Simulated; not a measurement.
An input:

Input:
```yaml
crystal:
  lattice:
    - [1.63452, -4.97009, 0.0]
    - [1.63452, 4.97009, 0.0]
    - [0.0, 0.0, 4.10231]
  atoms:
    - { symbol: Ta, position: [0.639, 0.361, 0.25] }
    - { symbol: Ag, position: [0.918, 0.082, 0.25] }
    - { symbol: Ta, position: [0.361, 0.639, 0.75] }
    - { symbol: Ag, position: [0.082, 0.918, 0.75] }
kpoints:
  mp_grid: { grid: [11, 11, 8] }
basis: { xc_grid: 2 }
hamiltonian:
  xc: pbe
  pseudopotentials: { paw: { folder: ./paw }, kind: paw }
scf:
  occupations: { method: gaussian, width: 0.1 }
relax:
  f_tol: 0.02
  max_steps: 150
  cell: {}
output: { eigenvalues: true }
```

Q: How many symmetry operations and irreducible k-points will the run report?

A: 8 operations, 180 of 968 k-points.

Q: With a cutoff of 420 eV, how many plane waves at Γ?

A: 1301.

It took very roughly 6 core-minutes on shared server cores.

Space group Cmcm. The start of the workflow was typed in or built on a structure type; neither database checked (COD, Materials Project) lists it. Its standing as an ambient phase is unchecked. Symmetry was held in the PBE relaxation; its stability against distortions is not shown here. No spin polarisation was allowed. Its formation energy is positive at this level, so the cell may be metastable or incomplete. Scalar-relativistic: spin–orbit coupling is off unless named, which matters more the heavier the elements.

Potentials: the earlier of the program's two PAW sets.

The program is a plane-wave DFT code.
